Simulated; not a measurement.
LaTiO3 (cubic perovskite, Pm-3m) at seven volumes, the unnamed program at the PBEsol level (PAW), scaled uniformly. One row is withheld.

```
V (Å³/atom)  P (GPa)
-----------  -------
10.843         23.28
11.201             ?
11.558          6.53
11.916          0.00
12.273         -5.56
12.631        -10.28
12.988        -14.29
```

Problem. Fit the shown pressures and predict the withheld one.

Solution. P = (3/2)B₀(x^(7/2) − x^(5/2))[1 + (3/4)(B′ − 4)(x − 1)] with x = (V₀/V)^(2/3). Least squares on the six rows gives V₀ = 11.916 Å³/atom, B₀ = 200 GPa, B′ = 4.40. At V = 11.201, x = 1.0421 and P = 14.18 GPa. The run itself gave 14.22 GPa.

The workflow started from an entry of the Crystallography Open Database (COD), which files this formula under 2 space groups. Whether it is the stable phase at ambient conditions was not checked. The cell was relaxed with PBEsol under the symmetry of its start; of distortions, only those at the zone centre were tested. No spin polarisation was allowed. Spin–orbit coupling is left out wherever it is not named.

Potentials: the later of the program's two PAW sets.
